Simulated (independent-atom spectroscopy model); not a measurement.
X-ray reflectivity of Ga₂O₃ / Si

Simulated: specular X-ray reflectivity by Parratt recursion with Névot-Croce roughness and Henke factors; no beam divergence or background; θ is the grazing angle of incidence, not 2θ. Photon energy 10000 eV; layers from the top.

```csv
layer,density (g/cm³),thickness (nm),roughness of its top (nm)
Ga₂O₃,5.34,2.06,0.69
Si,2.33,substrate,0.15
```

(θ (°), log₁₀ R): (0.100, -0.01), (0.150, -0.02), (0.200, -0.70), (0.250, -1.22), (0.300, -1.54), (0.350, -1.77), (0.400, -1.97), (0.450, -2.14), (0.500, -2.29), (0.550, -2.44), (0.600, -2.57), (0.650, -2.71), (0.700, -2.84), (0.750, -2.97), (0.800, -3.10), (0.850, -3.23), (0.900, -3.36), (0.950, -3.50), (1.000, -3.64), (1.050, -3.78), (1.100, -3.93), (1.150, -4.08), (1.200, -4.23), (1.250, -4.39), (1.300, -4.56), (1.350, -4.72), (1.400, -4.89), (1.450, -5.04), (1.500, -5.19), (1.550, -5.31), (1.600, -5.40), (1.650, -5.47), (1.700, -5.51), (1.750, -5.53), (1.800, -5.55), (1.850, -5.57), (1.900, -5.58), (1.950, -5.60), (2.000, -5.62), (2.050, -5.65), (2.100, -5.68), (2.150, -5.71), (2.200, -5.74), (2.250, -5.78), (2.300, -5.82), (2.350, -5.87), (2.400, -5.91), (2.450, -5.96), (2.500, -6.00), (2.550, -6.04)

The reflectivity stays below one half from 0.2° on. Away from its ends the grid shows no minima deeper than 0.02 in log₁₀ R, and log₁₀ R is -6.0 at 2.55°.
